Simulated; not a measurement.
**How far is this BAs₂ from the hull?**

Computed with DFT PBE, scalar-relativistic, plane waves, PAW. Settings: cutoff 420 eV, Γ-centred meshes spaced at most about 0.3 Å⁻¹, and about 0.25 Å⁻¹ or finer for metals (2π included), Gaussian smearing. No spin polarisation.

Energies over the elements count from the elements' standard structures at the same level, with no fitted energy shifts.

These are static total energies at zero pressure. Weakly bound directions are ill-defined at this level, which has no dispersion term (BAs2 P4/mmm). In BAs2 P4/mmm an odd number of electrons in the primitive cell allows no gap without spin; a larger cell or a magnetic state could open one. The reference form of As is held partly by dispersion forces, which this level lacks.

The competitors are the elements and 2 reference phases of this chemical system (from databases or known types: B6As, BAs), relaxed at the same level; other known phases may be missing.

The candidate was reached from: Ga2Cu type (P4/mmm).

```
B As
1.0
     3.04677    0.00000    0.00000
     0.00000    3.04677    0.00000
     0.00000    0.00000    6.31794
B As
1 2
Direct
  0.00000 0.00000 0.00000
  0.50000 0.50000 0.18834
  0.50000 0.50000 0.81166
```

**Question.** Is it stable, and against what?

**Answer.** Not stable. Its formation energy is 0.897 eV/atom. The lowest competing mixture at this composition is this:

```
phase     space group             source  share of atoms  ΔE_f (eV/atom)
   As               -            element          0.6111         -0.0010
 B6As  R-3m (No. 166)  Materials Project          0.3889          -0.174
```

The lowest database cell of As (-0.0010) lies slightly below the reference, hence the non-zero entry.

The mixture lies at -0.068 eV/atom, and the candidate lies 0.97 eV/atom above it. The candidate matches no cell in the subsets of the Crystallography Open Database and the Materials Project at hand. A phase this far over the hull is unlikely to be made. It holds As–As pairs (shortest 2.38 Å).
